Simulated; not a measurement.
rocksalt-structured AcS

The computed numbers are results of PBE, scalar-relativistic (no spin polarisation) in a plane-wave PAW code at 600 eV, Γ-centred 10×10×10 mesh, 0.05 eV Gaussian smearing. The datasets are the program's generated set soft_2.

```
Ac S
1.0
     0.00000    3.04548    3.04548
     3.04548    0.00000    3.04548
     3.04548    3.04548    0.00000
Ac S
1 1
Direct
  0.50000 0.50000 0.50000
  0.00000 0.00000 0.00000
```

This is a trial structure made by placing the elements on a prototype's sites, so it needn't be the stable form.

The run above is the reference. The same cell was run again with other input settings; several of them aren't fit for production, so the rows show the settings' effect and aren't properties of the material.

| keys changed | outcome | ΔE (meV/atom) | P (GPa) | gap on the mesh (eV) | cell moment (μB) | largest force component (eV/Å) | SCF iterations | rough core-seconds | new warnings |
| --- | --- | --- | --- | --- | --- | --- | --- | --- | --- |
| none (reference) | converged | 0.0 | 0.0 | metal | – | 0.000 | – | – | – |
| basis.ecutwfc: 600 → "18.4 Ry"; scf.lower_state_search: "full" | converged | 8589.1 | -1.4 | metal | – | 0.000 | 9 | 80 | cutoff below recommended |
| hamiltonian.xc: "pbe" → "r2scan" | converged | – | 0.3 | metal | – | 0.000 | 8 | 12 | – |
| basis.ecutwfc: 600 → "44.1 Ry"; kpoints.mp_grid.grid: [10, 10, 10] → [8, 8, 8] | converged | 0.8 | 0.0 | metal | – | 0.000 | 7 | 3 | – |
| hamiltonian.xc: "pbe" → "revpbe"; scf.occupations.method: "gaussian" → "methfessel_paxton"; scf.occupations.width: 0.05 → 0.15 | converged | – | 1.2 | metal | – | 0.000 | 7 | 5 | – |
| basis.ecutrho_ratio: 5 → 12 | converged | 0.0 | 0.0 | metal | – | 0.000 | 7 | 7 | – |
| scf.occupations.method: "gaussian" → "cold"; scf.occupations.width: 0.05 → 0.005 | converged | 0.0 | 0.0 | metal | – | 0.000 | 7 | 5 | – |

These changes also left energy (to 0.1 meV/atom), pressure, gap, moment and forces as in the reference: scf.initial_density.chi_scale: 0.1.

ΔE is the energy with the smearing extrapolated to zero. It is left out where the change alters the Hamiltonian or the spin treatment. The varied runs start from atomic densities (corrected by the program's trained start where that serves), with the default search for lower states unless a row changes it.

**Question.** What happens with these changes: basis.ecutwfc: 600 → "550 eV"; scf.occupations.width: 0.05 → null; scf.occupations.method: "gaussian" → "tetrahedron_uncorrected"?

**Answer.** outcome converged, ΔE (meV/atom) 26.9, P (GPa) 0.2, gap on the mesh (eV) metal, largest force component (eV/Å) 0.000, SCF iterations 7, rough core-seconds 5, new warnings band table not solved further; cutoff below recommended.

**Question.** What happens with these changes: scf.convergence.dr2_threshold: 1e-11; basis.ecutwfc: 600 → "400 eV"?

**Answer.** outcome converged, ΔE (meV/atom) 40.6, P (GPa) 0.0, gap on the mesh (eV) metal, largest force component (eV/Å) 0.000, SCF iterations 8, rough core-seconds 4, new warnings cutoff below recommended.

Changing scf.initial_density.chi_scale only steers the path to self-consistency, so the energy stays within 0.5 meV/atom.

Of the reference: No spin–orbit coupling, a notable omission for heavy elements. The cell is a metal with an odd number of electrons, and spin polarisation wasn't tried.

Hardware for the timed runs behind this: 2 threads of Arm Neoverse V1. The hosts were shared with other jobs. The program was a development build.
